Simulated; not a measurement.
How the vibrations of MnSe change with volume

Level of theory: DFT LDA, scalar-relativistic, plane waves, PAW. Cutoff 420 eV, 14×14×14 k-points (Γ-centred), Gaussian smearing of 0.20 eV. Collinear spin, site moments 3.8, 0.1 μB. Phonons by linear response, acoustic sum rule imposed.

Equilibrium structure at this level:
```
CELL_PARAMETERS angstrom
0.00000 2.81065 2.81065
2.81065 0.00000 2.81065
2.81065 2.81065 0.00000
ATOMIC_POSITIONS crystal
Mn 0.00000 0.00000 0.00000
Se 0.75000 0.75000 0.75000
```

In a metal, frequencies depend on the k mesh and the smearing, soft modes most. A semilocal functional can close a gap that the real compound has.

Cells at 0.98 and 1.02 times the equilibrium volume were relaxed in shape and atoms as far as symmetry leaves them free; γ = −d ln ν / d ln V, modes matched by rank.

Task: Give the optical frequencies at Γ (cm⁻¹) at the three volumes and the mode Grüneisen parameters.

Result:
```csv
0.98 V,V,1.02 V,γ,degeneracy
242,236,230,1.24,3
```

Task: What pressures hold the two strained cells, and what bulk modulus follows?

Result: 0.71 GPa at 0.98 V and -0.67 GPa at 1.02 V, so B = −dP/d ln V ≈ 34 GPa.

This zinc-blende form isn't the usual stable structure of the compound.

Wall-clock times, where recorded: LDA single point (2 runs, 2 atoms), 7.5 s each; LDA cell relaxation (2 atoms), 24 s; LDA phonon run (3 runs), 50 to 52 s each. They ran on one thread of AMD EPYC 9R45 (Zen 5). Each time covers all that its run computed. The hosts were shared with other jobs. The program was a development build.
